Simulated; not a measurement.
BP (zinc blende, F-43m) at seven volumes, DFT-PBE with PAW potentials, scaled uniformly. One row is withheld.

```json
[
 {"V (Å³/atom)": "10.703", "P (GPa)": "18.27", "gap on the k-mesh (eV)": "1.12"},
 {"V (Å³/atom)": "11.056", "P (GPa)": "?", "gap on the k-mesh (eV)": "?"},
 {"V (Å³/atom)": "11.409", "P (GPa)": "5.24", "gap on the k-mesh (eV)": "1.21"},
 {"V (Å³/atom)": "11.762", "P (GPa)": "0.01", "gap on the k-mesh (eV)": "1.25"},
 {"V (Å³/atom)": "12.114", "P (GPa)": "-4.51", "gap on the k-mesh (eV)": "1.29"},
 {"V (Å³/atom)": "12.467", "P (GPa)": "-8.43", "gap on the k-mesh (eV)": "1.33"},
 {"V (Å³/atom)": "12.820", "P (GPa)": "-11.82", "gap on the k-mesh (eV)": "1.36"}
]
```

### Question
Fit the shown pressures and predict the withheld one.

### Answer
P = (3/2)B₀(x^(7/2) − x^(5/2))[1 + (3/4)(B′ − 4)(x − 1)] with x = (V₀/V)^(2/3). Least squares on the six rows gives V₀ = 11.763 Å³/atom, B₀ = 162 GPa, B′ = 3.80. At V = 11.056, x = 1.0422 and P = 11.30 GPa. The run itself gave 11.28 GPa.

### Question
Do the same for the gap.

### Answer
A parabola in y = ln(V/V₀) gives E_g = 1.25 + (1.3)y + (-1)y² eV; at y = -0.0620 that is 1.17 eV. The run gave 1.17 eV.

The cell was relaxed with PBE under the symmetry of its start; phonons on a q-mesh show no instability. The volume moved by 18 % from the start of the relaxation.

Potentials: the later of the program's two PAW sets.
